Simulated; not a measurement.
Free-standing sheets of SnSe, puckered layer and VI2, 1T layer are relaxed with r²SCAN+D4 in a plane-wave PAW code. Aligned at the vacuum level, what band offsets and what type of junction result?

SnSe: VBM -4.68, CBM -3.23 eV; VI2: VBM -5.23, CBM -3.09 eV. Valence offset 0.55 eV (SnSe higher), conduction offset 0.15 eV (SnSe lower): type I (straddling).

Natural alignment of Kohn–Sham levels: no interface dipole, strain or quasiparticle shift.

Spin orders computed, not proven ground states: VI2, 1T layer ferromagnetic. All cells were relaxed under the symmetry of their starts (and spin orders); stability against distortions was not tested throughout. Scalar-relativistic: spin–orbit coupling is off unless named, which matters more the heavier the elements.

Potentials: the later of the program's two PAW sets.

Edges and masses are those of Kohn–Sham bands, whose gap is no quasiparticle gap.
